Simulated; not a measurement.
Ni3Ge:
Space group Pm-3m (No. 221); a = b = c = 3.525 Å, α = β = γ = 90.00°

```csv
atom,site,symmetry,x,y,z
Ni,3c,4/mm.m,0.0000,0.5000,0.5000
Ge,1a,m-3m,0.0000,0.0000,0.0000
```

Relaxed with PBEsol.

Task: Decompose the optical modes at the zone centre into irreducible representations, and say which are infrared and Raman allowed.

Result: Point group m-3m: Γ_opt = 2T1u + T2u. Infrared: T1u. Raman: none.

Task: Assign frequencies (DFPT, PBEsol (plane waves, PAW)).

Result: T1u 172, T2u 197, T1u 299 cm⁻¹.

The workflow started from a Materials Project entry (that database holds measured and hypothetical structures alike); the Crystallography Open Database copy checked does not list it. Its standing as an ambient phase is unchecked. The PBEsol relaxation kept the symmetry of its start; of distortions, only those at the zone centre were tested. No spin polarisation was allowed. As this level gives no gap, phonon frequencies hold no LO–TO term and depend on the k-mesh and smearing (Fermi–Dirac, 0.1 eV here).

Potentials: the later of the program's two PAW sets.
